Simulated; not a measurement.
ScAg (CsCl type, Pm-3m) at seven volumes, the unnamed program at the PBE level (PAW), scaled uniformly. One row is withheld.

```
V (Å³/atom)  P (GPa)
-----------  -------
18.472          9.53
19.081          5.81
19.690          2.66
20.299          0.00
20.908         -2.25
21.517             ?
22.125         -5.74
```

Problem. Fit the shown pressures and predict the withheld one.

Solution. P = (3/2)B₀(x^(7/2) − x^(5/2))[1 + (3/4)(B′ − 4)(x − 1)] with x = (V₀/V)^(2/3). Least squares on the six rows gives V₀ = 20.299 Å³/atom, B₀ = 81.3 GPa, B′ = 4.61. At V = 21.517, x = 0.9619 and P = -4.14 GPa. The run itself gave -4.14 GPa.

The cell is a constructed one: a structure type filled with these elements; the Crystallography Open Database files this formula in space group No. 221, but the cells were not matched. Its standing as an ambient phase is unchecked. Symmetry was held in the PBE relaxation; its stability against distortions is not shown here. The run is not spin-polarised.

Potentials: the earlier of the program's two PAW sets.
